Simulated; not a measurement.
Li2S (anti-fluorite), relaxed with PBE (plane waves, PAW): a = 5.706 Å, b = 5.706 Å, c = 5.706 Å, α = 90.00°, β = 90.00°, γ = 90.00°.

| Item | Value |
|---|---|
| gap (eV) | 3.39 |
| ΔH_f (eV/atom) | -1.36 |
| B₀ by P(V) fit (GPa) | 40.7 |
| electron conductivity mass (mₑ) | 0.40 |

The same phase is relaxed and computed with PBEsol in the same code. What are the cell and these values now?

a = b = c = 5.6545 Å, α = β = γ = 90.00°.

- gap (eV): 3.20
- ΔH_f (eV/atom): -1.36
- B₀ by P(V) fit (GPa): 42.1
- electron conductivity mass (mₑ): 0.39

All cells were relaxed under the symmetry of their starts (and spin orders); stability against distortions was not tested throughout.

Potentials: the later of the program's two PAW sets.

The program is a plane-wave DFT code.

Formation energies count from the lowest solids of the elements computed at the same level, not from gases.
